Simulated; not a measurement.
Given:

VI2:
```
CELL_PARAMETERS angstrom
      4.09538     0.00000     0.00000
     -2.04769     3.54670     0.00000
      0.00000     0.00000     6.79647
ATOMIC_POSITIONS crystal
  V  0.00000 0.00000 0.00000
  I  0.66667 0.33333 0.76549
  I  0.33333 0.66667 0.23451
```
The run is spin-polarised.

This is the r²SCAN+D4-relaxed structure.

Question: All from r²SCAN+D4 (plane waves, PAW), unless another level is named. Predict the Bader charges.

Answer: V +1.19, I -0.59 e.

Space group P-3m1 (CdI2 type). The first step of the workflow began from a Materials Project structure, measured or hypothetical; the Crystallography Open Database copy checked does not list it. Whether it is the stable phase at ambient conditions was not checked. The cell was relaxed with r²SCAN+D4 under the symmetry of its start; its stability against distortions is not shown here. Magnetic state: ferromagnetic, chosen from 5 collinear starts compared on coarse meshes (ties went to the first, and starts can fall back to one state), not a proven ground state. Other orbital occupations within this spin state were not tried. No Hubbard U is applied. Spin–orbit coupling is left out wherever it is not named.

Potentials: the later of the program's two PAW sets.
